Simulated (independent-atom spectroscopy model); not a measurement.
## X-ray reflectivity of Ga₂O₃ / SiO₂

Simulated: specular X-ray reflectivity by Parratt recursion with Névot-Croce roughness and Henke factors; no beam divergence or background; θ is the grazing angle of incidence, not 2θ. Photon energy 10000 eV; layers from the top.

```
layer  density (g/cm³)  thickness (nm)  roughness of its top (nm)
Ga₂O₃             5.44            15.5                       0.37
 SiO₂              2.2       substrate                       0.62
```

```
θ (°)  log₁₀ R
  0.1    -0.01
 0.15    -0.01
  0.2    -0.04
 0.25    -0.18
  0.3    -0.85
 0.35    -2.07
  0.4    -1.54
 0.45    -1.79
  0.5    -2.61
 0.55    -2.75
  0.6    -2.41
 0.65    -2.57
  0.7    -3.17
 0.75    -3.51
  0.8    -3.10
 0.85    -3.12
  0.9    -3.50
 0.95    -4.05
    1    -3.75
 1.05    -3.61
  1.1    -3.81
 1.15    -4.29
  1.2    -4.35
 1.25    -4.11
  1.3    -4.15
 1.35    -4.46
  1.4    -4.78
 1.45    -4.62
  1.5    -4.53
 1.55    -4.70
  1.6    -5.01
 1.65    -5.08
  1.7    -4.96
 1.75    -5.00
  1.8    -5.22
 1.85    -5.42
  1.9    -5.39
 1.95    -5.36
    2    -5.48
 2.05    -5.68
  2.1    -5.77
 2.15    -5.74
  2.2    -5.79
 2.25    -5.94
  2.3    -6.08
 2.35    -6.12
  2.4    -6.14
 2.45    -6.23
  2.5    -6.37
 2.55    -6.46
  2.6    -6.50
 2.65    -6.56
  2.7    -6.67
 2.75    -6.78
  2.8    -6.85
 2.85    -6.90
  2.9    -6.99
 2.95    -7.09
    3    -7.19
 3.05    -7.26
```

The reflectivity stays below one half from 0.3° on. Away from its ends the grid shows 9 minima deeper than 0.02 in log₁₀ R, and log₁₀ R is -7.3 at 3.05°.
